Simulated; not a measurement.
Input file for the program:

Input:
```yaml
crystal:
  lattice:
    - [3.0500010905, 0.0, 0.0]
    - [-1.5250005453, 2.641378426, 0.0]
    - [0.0, 0.0, 4.45]
  atoms:
    - { symbol: Mg, position: [0.0, 0.0, 0.0] }
    - { symbol: F, position: [0.3333333333, 0.6666666667, 0.22] }
    - { symbol: F, position: [0.6666666667, 0.3333333333, 0.78] }
kpoints:
  mp_grid: { grid: [9, 9, 6] }
basis: { xc_grid: 2 }
hamiltonian:
  xc: lda
  pseudopotentials: { paw: { folder: ./paw }, kind: paw }
scf:
  occupations: { method: gaussian, width: 0.05 }
relax:
  f_tol: 0.02
  max_steps: 150
  cell: {}
output: { eigenvalues: true }
```

Output (shortened):

```
Pseudopotential: Mg, paw, valence charge 10
Pseudopotential: F, paw, valence charge 7
Functional definition: SPW92
Crystal: 3 atoms, lattice volume = 35.850 Å³
Basis set: ecut = 420 eV, 699 PW (Γ), exchange–correlation on 48×48×60 points (8 copies of the dense FFT grid, shifted against one another)
Bands: 16, of which v1, the nominal top of the filled ones, is band 12 counted from 1 (11 counted from 0)
Symmetry: 12 space group operations
Space group: P-3m1 (ITA 164), of the structure as read, at distance tolerance 3.3e-5 Å
k-points: 62 of 486
SCF 1 converged in 8 iterations: F = -3493.894969 eV  dr2 = 2.06e-10
relax step   1: F+E_penalty+E_count = -3493.89496877 eV  Δ(F+E_penalty+E_count) = +0.000e0 eV  max|allowed force component| = 6.368e-1 eV/Å  Δτ_max = 0.0000 Å  P = -5.164 GPa  Ω = 35.850 Å³  (8 SCF iters, dr2 threshold 1.00e-7 eV, accepted)
Crystal: 3 atoms, lattice volume = 35.487 Å³
SCF 2 converged in 5 iterations: F = -3493.928064 eV  dr2 = 6.48e-9
relax step   2: F+E_penalty+E_count = -3493.92806442 eV  Δ(F+E_penalty+E_count) = -3.310e-2 eV  max|allowed force component| = 2.965e-1 eV/Å  Δτ_max = 0.0221 Å  P = -3.378 GPa  Ω = 35.487 Å³  energy of the carried Pulay correction = +1.303e-3 eV  (5 SCF …
Crystal: 3 atoms, lattice volume = 34.224 Å³
Basis set: ecut = 420 eV, 651 PW (Γ), exchange–correlation on 48×48×60 points (8 copies of the dense FFT grid, shifted against one another)
SCF 3 converged in 5 iterations: F = -3493.946564 eV  dr2 = 1.39e-7
relax step   3: F+E_penalty+E_count = -3493.94656442 eV  Δ(F+E_penalty+E_count) = -1.850e-2 eV  max|allowed force component| = 6.619e-3 eV/Å  Δτ_max = 0.0014 Å  P = -0.096 GPa  Ω = 34.224 Å³  energy of the carried Pulay correction = +5.947e-3 eV  (5 SCF …
Crystal: 3 atoms, lattice volume = 34.142 Å³
SCF 4 converged in 4 iterations: F = -3493.946911 eV  dr2 = 4.41e-8
relax step   4: F+E_penalty+E_count = -3493.94691107 eV  Δ(F+E_penalty+E_count) = -3.467e-4 eV  max|allowed force component| = 2.094e-3 eV/Å  Δτ_max = 0.0021 Å  P = +0.002 GPa  Ω = 34.142 Å³  energy of the carried Pulay correction = +6.254e-3 eV  (4 SCF …
Crystal: 3 atoms, lattice volume = 34.142 Å³
SCF 5 converged in 6 iterations: F = -3493.942534 eV  dr2 = 4.03e-13
relax step   5: F+E_penalty+E_count = -3493.94253357 eV  Δ(F+E_penalty+E_count) = +4.378e-3 eV  max|allowed force component| = 1.784e-3 eV/Å  Δτ_max = 0.0000 Å  P = -0.275 GPa  Ω = 34.142 Å³  stress off target by 3.58e-1 GPa  SCF on the basis re-selected at …
Crystal: 3 atoms, lattice volume = 33.707 Å³
SCF 6 converged in 5 iterations: F = -3493.944643 eV  dr2 = 2.44e-8
relax step   6: F+E_penalty+E_count = -3493.94464341 eV  Δ(F+E_penalty+E_count) = -2.110e-3 eV  max|allowed force component| = 1.432e-3 eV/Å  Δτ_max = 0.0112 Å  P = -0.017 GPa  Ω = 33.707 Å³  energy of the carried Pulay correction = +1.640e-3 eV  (5 SCF …
Crystal: 3 atoms, lattice volume = 33.707 Å³
SCF 7 converged in 5 iterations: F = -3493.943240 eV  dr2 = 9.04e-12
relax step   7: F+E_penalty+E_count = -3493.94323963 eV  Δ(F+E_penalty+E_count) = +1.404e-3 eV  max|allowed force component| = 1.424e-3 eV/Å  Δτ_max = 0.0000 Å  P = -0.068 GPa  Ω = 33.707 Å³  stress off target by 7.42e-2 GPa  SCF on the basis re-selected at …
Crystal: 3 atoms, lattice volume = 33.608 Å³
SCF 8 converged in 5 iterations: F = -3493.943638 eV  dr2 = 1.40e-9
relax step   8: F+E_penalty+E_count = -3493.94363771 eV  Δ(F+E_penalty+E_count) = -3.981e-4 eV  max|allowed force component| = 7.078e-5 eV/Å  Δτ_max = 0.0026 Å  P = -0.001 GPa  Ω = 33.608 Å³  energy of the carried Pulay correction = +3.736e-4 eV  (5 SCF …
Crystal: 3 atoms, lattice volume = 33.608 Å³
SCF 9 converged in 4 iterations: F = -3493.943223 eV  dr2 = 1.72e-11
relax step   9: F+E_penalty+E_count = -3493.94322256 eV  Δ(F+E_penalty+E_count) = +4.152e-4 eV  max|allowed force component| = 6.930e-5 eV/Å  Δτ_max = 0.0000 Å  P = -0.009 GPa  Ω = 33.608 Å³  stress off target by 1.64e-2 GPa  SCF on the basis re-selected at …
SCF converged after 4 iterations
Stability not checked: this state was not tested for a lower state beside it, because too few of the mixer's solves of this state at the end of the SCF gave a …
Free energy (F): -3493.943223 eV
Harris-Foulkes:  -3493.943223 eV  (|F-HF|=3.18e-12)
Internal energy: -3493.943223 eV  (E = F + TS)
E sigma→0 (E₀):  -3493.943223 eV
Fermi energy:    4.944192 eV
--- Per-component energies (eV) ---
  E_band       = -426.095212
  E_kinetic    = 468.062188
  E_local      = -2948.432449  (includes V_loc(G=0)·N_el)
  E_nonlocal   = 374.033925
  E_hartree    = 1051.773197
  E_xc         = -178.732294
  E_vxc        = -231.652448  (∫ρ·V_xc dr)
  E_paw        = -663.808159  (= ΣΔE_a)
  E_vpaw       = -191.654150  (= ΣTr[D̂ρ^β])
  E_aug_tail   = 0.001335  (compensation charges beyond the density's cutoff)
  E_ewald      = -1597.217948
  E_core_change = 0.376983  (= ΣΔE_core)
  E_smearing   =  0.000000  (= −TS)
  E_closure    =  0.000000  (closes the sum)
  Σ components = -3493.943223   (vs F -3493.943223, Δ=0.00e0)
--- Forces (eV/Å), atoms counted from 1 ---
  atom   1  Mg     0.00000000     0.00000000     0.00000000
  atom   2  F      0.00000000     0.00000000    -0.00006930
  atom   3  F      0.00000000     0.00000000     0.00006930
  max |Σ_I F_I| component: 6.94e-18 eV/Å
--- Stress (GPa, compression-positive) ---
       -0.005173       0.000000       0.000000
        0.000000      -0.005173       0.000000
        0.000000       0.000000      -0.016410
  P = ⅓ Tr σ = -0.0089 GPa (-0.089 kbar)
--- Band table (eV; the first three rows and the last of 62) ---
  k-point 0: bands = ["-68.4305", "-35.8897", "-35.8426", "-35.8426", "-18.9122", "-17.6942", "-1.3731", "0.0214", "0.0214", "0.8421", "0.8421", "1.5403", "8.3481", "13.2933", "17.7342", "21.4173"]
  k-point 1: bands = ["-68.4305", "-35.8899", "-35.8426", "-35.8426", "-18.8750", "-17.7390", "-1.2378", "0.0411", "0.0411", "0.8222", "0.8222", "1.2832", "8.7344", "12.9727", "18.0815", "21.3406"]
  k-point 2: bands = ["-68.4305", "-35.8902", "-35.8425", "-35.8425", "-18.7904", "-17.8388", "-0.8703", "0.0838", "0.0838", "0.6981", "0.7783", "0.7783", "9.7073", "12.1091", "19.0435", "21.2445"]
  k-point 61: bands = ["-68.4241", "-35.8931", "-35.8931", "-35.8727", "-17.9909", "-17.9909", "-1.4403", "-1.4403", "-1.2472", "-0.1731", "1.1572", "1.1572", "14.7310", "16.2797", "16.3995", "16.3995"]
--- Relaxed structure (6 steps of the walk, 6 accepted, 3 SCFs on fresh bases) ---
  F+E_penalty+E_count = -3493.94322256 eV   max|allowed force component| = 6.930e-5 eV/Å   (the final SCF, on the basis selected at the relaxed cell)
  cell:  # Å, volume = 33.6083 Å³
    - [3.031142397144312, 2.86888864252859e-11, -1.1146596846350545e-17]
    - [-1.5155711985970015, 2.62504631840069, 1.1146596846289629e-17]
    - [-1.626306171512434e-17, 9.38948305876668e-18, 4.223796298538287]
  atoms:
    - { symbol: Mg, position: [0.0, 0.0, 0.0] }
    - { symbol: F, position: [0.33333333333333326, 0.6666666666666665, 0.21828814548087813] }
    - { symbol: F, position: [0.6666666666666665, 0.33333333333333326, 0.7817118545191217] }
```

Cost: about 30 core-seconds (a rough figure) on shared cores.

The start of the workflow was typed in or built on a structure type; neither database checked (COD, Materials Project) lists it. It is not the phase usual at ambient conditions (space group No. 136). The LDA relaxation kept the symmetry of its start; its stability against distortions is not shown here. A crystal of weakly bound layers computed without a dispersion correction: the cell and the soft elastic constants depend strongly on that.

Potentials: the earlier of the program's two PAW sets. The files were generated under PBE; for other functionals the program regenerates the frozen cores, and for LDA and PBEsol the local potential too.

The program is a plane-wave DFT code.
